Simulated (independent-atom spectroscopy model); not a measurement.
**X-ray reflectivity of Bi₂Se₃ / ZrN / Si**

Calculated: specular X-ray reflectivity by Parratt recursion with Névot-Croce roughness and Henke factors; no beam divergence or background; θ is the grazing angle of incidence, not 2θ. Photon energy 8047.8 eV; layers from the top.

```
 layer  density (g/cm³)  thickness (nm)  roughness of its top (nm)
Bi₂Se₃             6.72            3.94                       0.11
   ZrN             6.12            11.2                       0.58
    Si             2.33       substrate                       0.23
```

| θ (°) | log₁₀ R |
| --- | --- |
| 0.1 | -0.02 |
| 0.15 | -0.03 |
| 0.2 | -0.05 |
| 0.25 | -0.08 |
| 0.3 | -0.15 |
| 0.35 | -0.35 |
| 0.4 | -0.97 |
| 0.45 | -2.16 |
| 0.5 | -1.55 |
| 0.55 | -1.54 |
| 0.6 | -1.90 |
| 0.65 | -2.71 |
| 0.7 | -2.72 |
| 0.75 | -2.29 |
| 0.8 | -2.26 |
| 0.85 | -2.51 |
| 0.9 | -3.09 |
| 0.95 | -3.48 |
| 1 | -2.98 |
| 1.05 | -2.80 |
| 1.1 | -2.89 |
| 1.15 | -3.25 |
| 1.2 | -3.94 |
| 1.25 | -3.74 |
| 1.3 | -3.34 |
| 1.35 | -3.26 |
| 1.4 | -3.44 |
| 1.45 | -3.91 |
| 1.5 | -4.47 |
| 1.55 | -3.94 |
| 1.6 | -3.65 |
| 1.65 | -3.65 |
| 1.7 | -3.89 |
| 1.75 | -4.44 |
| 1.8 | -4.61 |
| 1.85 | -4.11 |
| 1.9 | -3.92 |
| 1.95 | -3.98 |
| 2 | -4.27 |
| 2.05 | -4.83 |
| 2.1 | -4.72 |
| 2.15 | -4.31 |
| 2.2 | -4.19 |
| 2.25 | -4.29 |
| 2.3 | -4.64 |
| 2.35 | -5.15 |
| 2.4 | -4.85 |
| 2.45 | -4.52 |
| 2.5 | -4.44 |
| 2.55 | -4.59 |
| 2.6 | -4.98 |
| 2.65 | -5.35 |
| 2.7 | -4.97 |
| 2.75 | -4.70 |
| 2.8 | -4.68 |
| 2.85 | -4.86 |
| 2.9 | -5.28 |
| 2.95 | -5.46 |
| 3 | -5.09 |
| 3.05 | -4.89 |

The reflectivity stays below one half from 0.35° on. Away from its ends the grid shows 10 minima deeper than 0.02 in log₁₀ R, and log₁₀ R is -4.9 at 3.05°.
